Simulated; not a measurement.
# Mg in TiSe

All numbers below come from an electronic-structure code, DFT PBE+D3(BJ), scalar-relativistic, plane waves, PAW.

Plane waves to 420 eV, a k mesh through Γ of 12×12×6 on the computed 4-atom cell and Gaussian smearing (0.10 eV); collinear spin from starting moments 0.18 0.18 0 0 μB for the host; each changed cell takes a mesh and smearing chosen by its own gap and starts from the host's moments or customary ones, or runs without spin. Cells and atoms are relaxed to the nearest stationary point that keeps the symmetry of their start (forces under 0.02 to 0.04 eV/Å, stress under 0.1 to 0.2 GPa); energies are at zero smearing, without zero-point or thermal terms.

Relaxed host (gap on the mesh 0 eV):

```
Ti Se
1.0
     3.35194    0.00000    0.00000
    -1.67597    2.90286    0.00000
     0.00000    0.00000    6.76089
Ti Se
2 2
Cartesian
  0.0000 0.0000 0.0000
  0.0000 0.0000 3.3804
  0.0000 1.9352 1.6902
  1.6760 0.9676 5.0707
```

Cases: (1) 2 Mg in a 1×1×1 repeat of the cell, at (0.333 0.667 0.750), (0.667 0.333 0.250) in fractions of that repeat, 1.94 Å from the nearest atom of the relaxed host.

**Question.** Give the energy per Mg taken from Mg metal (negative: uptake is favourable), the mean voltage, the swelling and the final surroundings.

**Answer.**
| case | formula | energy per Mg (eV) | mean voltage (V) | ΔV (%) | principal strains (%) | nearest host atoms of the first Mg | gap (eV) |
| --- | --- | --- | --- | --- | --- | --- | --- |
| 1 | MgTiSe | 1.75 | -0.87 | +58.6 | +42.2 +42.2 -21.6 | 5 (Se) from 2.65 Å | 0 |

Each ion keeps what symmetry its start has, so a lower place off a symmetric site can be missed, above all for H.

Voltages count 2 electrons per Mg and hold for the ions inside the host, not for its break-up into other phases.

Relaxed structure of case 1:

Space group P6_3/mmc (No. 194). a = 4.766 Å, b = 4.766 Å, c = 5.303 Å, α = 90.00°, β = 90.00°, γ = 120.00°
```
atom site symmetry x y z
  Ti    2a      -3m.  0.0000  0.0000  0.0000
  Se    2c      -6m2  0.3333  0.6667  0.2500
  Mg    2d      -6m2  0.3333  0.6667  0.7500
```

Spin polarisation was left out for MgTiSe (a zero moment there is imposed), and a magnetic state may lie lower. In MgTiSe a bond of the host changes by more than 0.6 Å or the volume by a third: the framework has rearranged or swollen or shrunk strongly, and the figure may no longer describe a topotactic step.

Cost: 2 runs of about 2.9 core-minutes in all, on Intel Xeon Platinum 8488C (Sapphire Rapids) (shared hosts).